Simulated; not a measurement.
A starting guess for Sc:

```xyz
2
Lattice="3.3100 0.0000 0.0000 -1.6550 2.8665 0.0000 0.0000 0.0000 5.2761" Properties=species:S:1:pos:R:3 pbc="T T T"
Sc     0.0000     1.9110     3.9571
Sc     1.6550     0.9555     1.3190
```

Task: What pressure does plane-wave PAW LDA find here?

Result: -5.4 GPa.

Task: Cell and atoms are relaxed under the start's symmetry. What changes?

Result: The volume shrinks by 10.1 % and the energy changes by -50 meV/atom; space group P6_3/mmc. Structure at the end of this first relaxation, on a coarse k-mesh:
```xyz
2
Lattice="3.2279 0.0000 0.0000 -1.6140 2.7955 0.0000 0.0000 0.0000 4.9859" Properties=species:S:1:pos:R:3 pbc="T T T"
Sc     0.0000     1.8637     3.7395
Sc     1.6140     0.9318     1.2465
```

The LDA relaxation kept the symmetry of its start. No spin polarisation was allowed.

Potentials: the earlier of the program's two PAW sets. The files were generated under PBE; for other functionals the program regenerates the frozen cores, and for LDA and PBEsol the local potential too.
